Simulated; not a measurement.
SnS2 (CdI2 type, space group No. 164) at seven volumes, DFT-r²SCAN+D4 with PAW potentials, shape and atoms relaxed at each. One row is withheld.

```tsv
V (Å³/atom)	P (GPa)
21.172	?
21.870	1.97
22.568	0.82
23.266	0.00
23.964	-0.53
24.662	-0.88
25.360	-1.06
```

**Question.** Fit the shown pressures and predict the withheld one.

**Answer.** P = (3/2)B₀(x^(7/2) − x^(5/2))[1 + (3/4)(B′ − 4)(x − 1)] with x = (V₀/V)^(2/3). Least squares on the six rows gives V₀ = 23.274 Å³/atom, B₀ = 22.2 GPa, B′ = 12.15. At V = 21.172, x = 1.0651 and P = 3.55 GPa. The run itself gave 3.56 GPa.

Space group P-3m1 (CdI2 type). The cell was relaxed with r²SCAN+D4 under the symmetry of its start; of distortions, only those at the zone centre were tested. Spin–orbit coupling is left out wherever it is not named.

Potentials: the later of the program's two PAW sets.
